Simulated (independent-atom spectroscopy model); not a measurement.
# CeB₄Ir₄: ion backscattering

Material: CeB₄Ir₄, density 13.505 g/cm³ (from a DFT-relaxed cell). Simulated ion backscattering from a thin film (Rutherford cross sections with L'Ecuyer screening, mean atomic weights, no energy loss or resonances); ideal resolution, and atoms about as light as the ion give no peak.

Conditions: 2 MeV ⁴He ions, scattering angle 170°.

```
energy (keV)  assignment  relative intensity  kinematic factor  cross section (b/sr)
         427           B                0.32            0.2136                0.0246
        1786          Ce                14.2            0.8928                  4.37
        1841          Ir               100.0            0.9207                  7.67
```
